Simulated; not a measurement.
AlP:
```cif
data_Al4P4
_chemical_formula_sum 'Al4 P4'
_space_group_name_H-M_alt 'F-43m'
_space_group_IT_number 216
_space_group_name_Hall 'F -4 2 3'
_cell_length_a 5.47840
_cell_length_b 5.47840
_cell_length_c 5.47840
_cell_angle_alpha 90.000
_cell_angle_beta 90.000
_cell_angle_gamma 90.000
loop_
_atom_site_label
_atom_site_type_symbol
_atom_site_symmetry_multiplicity
_atom_site_Wyckoff_symbol
_atom_site_fract_x
_atom_site_fract_y
_atom_site_fract_z
_atom_site_occupancy
Al1 Al 4 a 0.00000 0.00000 0.00000 1
P1 P 4 d 0.75000 0.75000 0.75000 1
```
(The calculation used a cell of 2 atoms; values per cell refer to that cell.)

Relaxed with r²SCAN.

Task: Give the optical modes at the zone centre with their infrared and Raman activity from DFPT, r²SCAN in a plane-wave PAW code.

Result: Transverse frequencies, without the LO–TO term; a row sums one degenerate level.

```tsv
ω (cm⁻¹)	degeneracy	IR ((D/Å)²/amu)	Raman (Å⁴/amu)	activity	symmetry
439	3	24.23	66	IR+Raman	T2
```

Task: How high does the top mode go among those that the LO–TO term moves?

Result: 500 cm⁻¹ for q along x.

The cell was relaxed with r²SCAN under the symmetry of its start; phonons on a q-mesh show no instability.

Potentials: the earlier of the program's two PAW sets.
